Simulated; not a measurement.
# ZrIn: energy along a strain

ZrIn, P4/mmm, a = 3.141 Å, c = 4.454 Å (as given, not relaxed at this level: 1.0 GPa). The structure is a Materials Project entry; whether it is the stable form wasn't checked. The program: PBE, PAW, 420 eV, Γ-centred 16×16×12 mesh on 2 atoms, Gaussian smearing 0.15 eV; no spin polarisation. Cell vectors (Å): 3.141 0.000 0.000; 0.000 3.141 0.000; 0.000 0.000 4.454. The cell is strained by x per cent times the pattern (0 0 1 0 0 0) in the order xx yy zz yz xz xy (engineering shears), with fractional coordinates held. y is the free energy over the start, V0 = 21.967 Å³/atom. Points with a strain past 8.5 % were computed too (2) and aren't used here.

```
x (%) y (meV/atom)
-7.50             ?
-5.00         30.10
 0.00          0.00
 2.50          3.76
 5.00         18.22
 7.50         41.74
```

Problem. Fit y = c1 x + c2 x² + c3 x³ to the other rows, get the stiffness along the pattern, and predict the missing energy.

Solution. Least squares on the rows shown. y = −0.80034 x + 0.96595 x² − 0.015610 x³. The clamped-ion stiffness p·C·p = 2 × 9.659 eV × 160.2 / 21.967 Å³ = 141 GPa, which is C33 in these axes (second derivative at the start, which stands under stress). At x = -7.50 the fit asked for gives 66.92 meV/atom. The run gave 66.85 meV/atom, so the fit is 0.07 meV/atom too high, a small miss on the scale of the series.

Run times: 8 of the runs behind this (PBE single point; inputs of 2 atoms) took 9.3 to 11 s of wall time each (median 10 s), on one thread (processor not recorded). Launch command: `dft run input.yaml --threads 1 --pin off --max-ram 1228MiB --backend cpu --events-out ev --progress --plain --runs-dir out`. The program was a development build.
